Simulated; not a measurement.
The guess for Na₂FeO₃ was made by a generator: random cell by space group and Wyckoff sites (Immm, No. 71). Lengths were set from tabulated atomic sizes, so they are only a guess.

Space group Immm (No. 71). a = 3.859 Å, b = 6.344 Å, c = 7.756 Å, α = 90.00°, β = 90.00°, γ = 90.00°
| atom | site | symmetry | x | y | z |
| --- | --- | --- | --- | --- | --- |
| Na | 4j | mm2 | 0.0000 | 0.5000 | 0.7122 |
| Fe | 2c | mmm | 0.5000 | 0.5000 | 0.0000 |
| O | 2d | mmm | 0.0000 | 0.5000 | 0.0000 |
| O | 4i | mm2 | 0.5000 | 0.5000 | 0.8037 |

Theory: DFT PBE, scalar-relativistic, plane waves, PAW. Cutoff 420 eV, Gaussian smearing, Γ-centred meshes. Cell and atoms relax first on a coarse mesh and then on a finer one. In between, the cell is made exact in the group found at 0.06 Å. In metals the finer mesh still leaves noise of several meV/atom or more. The steps can't lower the symmetry of their start. Collinear spin, starting moments Fe 4.0 μB.

A guess keeps its type if space group and coordination stay and the shape of the cell changes little (axis ratios within about 15 %, angles within 6°); the volume may change.

Question: Will the relaxed cell still be of the starting type?

Answer: It doesn't keep its type. The symmetry stays Immm (No. 71). The volume per atom shrinks by 2.3 %, from 15.8 to 15.5 Å³. The shortest distance goes from 1.52 Å (Fe–O) to 1.77 Å (Fe–O). Counting neighbours within 15 % of an atom's shortest distance, the start has Fe 2, Na 3, O 1/2 and the end Fe 4, Na 4, O 1/2. In detail, at the end Na is surrounded by 4 O at 2.27–2.37 Å; Fe has 4 O at 1.77–1.86 Å; O on a site of symmetry mmm has 2 Fe at 1.86 Å; 1 more site not described.

```yaml
crystal:
  lattice:
    - [-1.85793, 2.29596, 5.43712]
    - [1.85793, -2.29596, 5.43712]
    - [1.85793, 2.29596, -5.43712]
  atoms:
    - { symbol: Na, position: [0.21672, 0.71672, 0.50000] }
    - { symbol: Na, position: [0.78328, 0.28328, 0.50000] }
    - { symbol: Fe, position: [0.50000, 0.50000, 0.00000] }
    - { symbol: O, position: [0.50000, 0.00000, 0.50000] }
    - { symbol: O, position: [0.33706, 0.33706, 0.00000] }
    - { symbol: O, position: [0.66294, 0.66294, 0.00000] }
```

The last run used collinear spin, a 14×14×14 mesh for its 6-atom cell and Gaussian smearing of 0.10 eV. In such compounds of Fe a zero gap at this level may well be an artefact, since no Hubbard U is applied. The magnetic state reached may not be the lowest. A structure relaxed within its symmetry needn't be a true minimum.

In counts of neighbours, a slash parts the counts of unlike sites.

Wall time of the runs with 6 atoms in the input, where recorded: PBE single point, 8.5 s; PBE cell relaxation (2 runs), 1.9 to 5.3 min each. They ran on 4 threads of Arm Neoverse V1. Launch command: `dft run input.yaml --threads 4 --pin off --max-ram 8192MiB --backend cpu --events-out ev --progress --plain --runs-dir out`. This isn't a like-for-like benchmark. The hosts were shared, so the times are rough. The program was a development build.
